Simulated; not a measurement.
**SnCl₃ and its competing phases**

The calculation used an electronic-structure code, DFT PBE, scalar-relativistic, plane waves, PAW. Settings: cutoff 420 eV, Γ-centred meshes spaced at most about 0.3 Å⁻¹, and about 0.25 Å⁻¹ or finer for metals (2π included), Gaussian smearing. No spin polarisation.

Formation energies are uncorrected and refer to the elements' standard structures at the same level (Cl₂ as a molecule). The references include grey tin.

These are static total energies at zero pressure. Weakly bound directions are ill-defined at this level, which has no dispersion term (SnCl3 P-6m2, SnCl2 Pnma, SnCl4 P2_1/c). In SnCl3 P-6m2 an odd number of electrons in the primitive cell allows no gap without spin; a larger cell or a magnetic state could open one. A magnetic state wasn't ruled out in cells without spin, among them SnCl3 P-6m2.

The competitors are the elements and 2 reference phases of this chemical system (from databases or known types: SnCl2, SnCl4), relaxed at the same level; other known phases may be missing.

The candidate was reached from: HgAu3 type (P-6m2).

```cif
data_structure
_symmetry_space_group_name_H-M 'P 1'
_symmetry_Int_Tables_number 1
_cell_length_a 3.9837
_cell_length_b 3.9837
_cell_length_c 9.0696
_cell_angle_alpha 90.000
_cell_angle_beta 90.000
_cell_angle_gamma 120.000
_cell_volume 124.65
loop_
_atom_site_label
_atom_site_type_symbol
_atom_site_fract_x
_atom_site_fract_y
_atom_site_fract_z
_atom_site_occupancy
Sn1 Sn 0.00000 0.00000 0.00000 1
Cl1 Cl 0.00000 0.00000 0.50000 1
Cl2 Cl 0.66667 0.33333 0.18758 1
Cl3 Cl 0.66667 0.33333 0.81242 1
```

The lowest competing mixture at this composition:

| phase | space group | source | share of atoms | ΔE_f (eV/atom) |
| --- | --- | --- | --- | --- |
| SnCl2 | Pnma (No. 62) | Materials Project | 0.3750 | -1.047 |
| SnCl4 | P2_1/c (No. 14) | Materials Project | 0.6250 | -0.986 |

**Question.** What are the hull's energy here, the candidate's formation energy and its margin?

**Answer.** The hull lies at -1.009 eV/atom, the weighted sum of the last column. The candidate has -0.365 eV/atom, which is 0.64 eV/atom above it. The candidate matches no cell in the subsets of the Crystallography Open Database and the Materials Project at hand. A phase this far over the hull is unlikely to be made.
